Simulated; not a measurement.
SiOs:
```xyz
2
Lattice="2.9194 0.0000 0.0000 0.0000 2.9194 0.0000 0.0000 0.0000 2.9194" Properties=species:S:1:pos:R:3 pbc="T T T"
Si     1.4597     1.4597     1.4597
Os     0.0000     0.0000     0.0000
```

Relaxed with LDA.

Q: Decompose the optical modes at the zone centre into irreducible representations, and say which are infrared and Raman allowed.

A: Point group m-3m: Γ_opt = T1u. Infrared: T1u. Raman: none.

Q: Assign frequencies (DFPT, LDA in a plane-wave PAW code).

A: T1u 244 cm⁻¹.

Space group Pm-3m (CsCl type). The workflow started from a Materials Project entry (that database holds measured and hypothetical structures alike); the Crystallography Open Database copy checked does not list it. COD files the formula under space group No. 198, so this cell is another polymorph or a model. Whether it is the stable phase at ambient conditions was not checked. The cell was relaxed with LDA under the symmetry of its start; of distortions, only those at the zone centre were tested. The run is not spin-polarised. As this level gives no gap, phonon frequencies hold no LO–TO term and depend on the k-mesh and smearing (Fermi–Dirac, 0.1 eV here). Spin–orbit coupling is left out wherever it is not named.

Potentials: the earlier of the program's two PAW sets. The files were generated under PBE; for other functionals the program regenerates the frozen cores, and for LDA and PBEsol the local potential too.
